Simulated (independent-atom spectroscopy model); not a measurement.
# Ion backscattering of CeSi₂CuNi

Material: CeSi₂CuNi, density 6.666 g/cm³ (from a DFT-relaxed cell). Calculated for a thin film: kinematic factor at the mean atomic weight, Rutherford cross section in the laboratory frame with L'Ecuyer screening, area = atoms × cross section. Energy loss, isotope splitting and nuclear resonances are left out, resolution is ideal, and atoms about as light as the ion give no peak.

Conditions: 1 MeV ⁴He ions, scattering angle 120°.

| energy (keV) | assignment | relative intensity | kinematic factor | cross section (b/sr) |
| --- | --- | --- | --- | --- |
| 650 | Si | 11.6 | 0.6500 | 1.76 |
| 815 | Ni | 23.5 | 0.8147 | 7.12 |
| 828 | Cu | 25.3 | 0.8276 | 7.64 |
| 918 | Ce | 100.0 | 0.9178 | 30.3 |

Question: How do the shares of the listed intensity compare with the atomic fractions?

Answer: Ce: 62.3 % of the intensity, 20.0 % of the atoms; Cu: 15.7 % of the intensity, 20.0 % of the atoms; Ni: 14.7 % of the intensity, 20.0 % of the atoms; Si: 7.2 % of the intensity, 40.0 % of the atoms. The Rutherford cross section grows roughly as Z².
